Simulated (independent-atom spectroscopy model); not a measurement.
X-ray reflectivity of Ga₂O₃ / GaN

Calculated: specular X-ray reflectivity by Parratt recursion with Névot-Croce roughness and Henke factors; no beam divergence or background; θ is the grazing angle of incidence, not 2θ. Photon energy 8047.8 eV; layers from the top.

| layer | density (g/cm³) | thickness (nm) | roughness of its top (nm) |
| --- | --- | --- | --- |
| Ga₂O₃ | 5.55 | 6.05 | 0.78 |
| GaN | 6.15 | substrate | 0.38 |

(θ (°), log₁₀ R): (0.100, -0.01), (0.150, -0.01), (0.200, -0.01), (0.250, -0.02), (0.300, -0.04), (0.350, -0.58), (0.400, -1.28), (0.450, -1.69), (0.500, -1.97), (0.550, -2.18), (0.600, -2.34), (0.650, -2.48), (0.700, -2.62), (0.750, -2.76), (0.800, -2.91), (0.850, -3.08), (0.900, -3.26), (0.950, -3.45), (1.000, -3.65), (1.050, -3.86), (1.100, -4.06), (1.150, -4.22), (1.200, -4.34), (1.250, -4.42), (1.300, -4.49), (1.350, -4.55), (1.400, -4.62), (1.450, -4.71), (1.500, -4.83), (1.550, -4.97), (1.600, -5.14), (1.650, -5.35), (1.700, -5.60), (1.750, -5.90), (1.800, -6.24), (1.850, -6.55), (1.900, -6.65), (1.950, -6.57), (2.000, -6.48), (2.050, -6.42), (2.100, -6.42), (2.150, -6.46), (2.200, -6.55), (2.250, -6.67), (2.300, -6.83), (2.350, -7.04), (2.400, -7.30), (2.450, -7.62), (2.500, -7.99), (2.550, -8.28), (2.600, -8.26), (2.650, -8.11), (2.700, -7.99), (2.750, -7.92), (2.800, -7.91), (2.850, -7.93), (2.900, -7.99), (2.950, -8.07), (3.000, -8.17), (3.050, -8.28)

The reflectivity stays below one half from 0.35° on. Away from its ends the grid shows 2 minima deeper than 0.02 in log₁₀ R, and log₁₀ R is -8.3 at 3.05°.
